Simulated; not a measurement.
Data:

AlMo2C:
```cif
data_C2Al2Mo4
_chemical_formula_sum 'Al2 Mo4 C2'
_space_group_name_H-M_alt 'P63/mmc'
_space_group_IT_number 194
_space_group_name_Hall '-P 6c 2c'
_cell_length_a 2.99650
_cell_length_b 2.99650
_cell_length_c 13.39945
_cell_angle_alpha 90.000
_cell_angle_beta 90.000
_cell_angle_gamma 120.000
loop_
_atom_site_label
_atom_site_type_symbol
_atom_site_symmetry_multiplicity
_atom_site_Wyckoff_symbol
_atom_site_fract_x
_atom_site_fract_y
_atom_site_fract_z
_atom_site_occupancy
Al1 Al 2 d 0.66667 0.33333 0.25000 1
Mo1 Mo 4 f 0.33333 0.66667 0.08903 1
C1 C 2 a 0.00000 0.00000 0.00000 1
```

This is the PBEsol-relaxed structure.

All from DFT-PBEsol with PAW potentials, unless another level is named. Give the electronic character.

metallic (no gap).

What about the formation energy from the elements (no fitted shifts)?

-0.21 eV/atom.

Give the density of states at the Fermi level.

0.44 states/eV per atom (mean over ±0.08 eV).

What about the gap with spin–orbit coupling?

none (metallic).

Space group P6_3/mmc. The start of the workflow was typed in or built on a structure type; neither database checked (COD, Materials Project) lists it. Whether it is the stable phase at ambient conditions was not checked. The PBEsol relaxation kept the symmetry of its start; its stability against distortions is not shown here. The run is not spin-polarised. The references are the lowest solids computed at this level, not always the standard phases. Scalar-relativistic: spin–orbit coupling is off unless named, which matters more the heavier the elements.

Potentials: the earlier of the program's two PAW sets. The files were generated under PBE; for other functionals the program regenerates the frozen cores, and for LDA and PBEsol the local potential too.
